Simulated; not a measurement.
Problem. Each is relaxed and computed with PBE in a plane-wave PAW code. Which is the only metal?
A. ScMo3C, anti-perovskite
B. SnC, zinc blende
C. KCdCO3F, P-6m2 (Pearson symbol hP7)
D. ScGa3N4, C2 (Pearson symbol mS64)

Solution. A, ScMo3C, anti-perovskite. ScMo3C: metal; ScGa3N4: gap 1.52 eV (direct); KCdCO3F: gap 1.78 eV; SnC: gap 0.62 eV (direct). Typed or built starts, not in the databases checked: ScMo3C, anti-perovskite; ScGa3N4, C2 (Pearson symbol mS64); SnC, zinc blende. Standing as an ambient phase not checked: KCdCO3F, P-6m2 (Pearson symbol hP7). Unstable at this level: KCdCO3F, P-6m2 (Pearson symbol hP7). All cells were relaxed under the symmetry of their starts (and spin orders); stability against distortions was not tested throughout. Rows with no word on spin ran without spin polarisation. Scalar-relativistic: spin–orbit coupling is off unless named, which matters more the heavier the elements.

Potentials: the later of the program's two PAW sets.
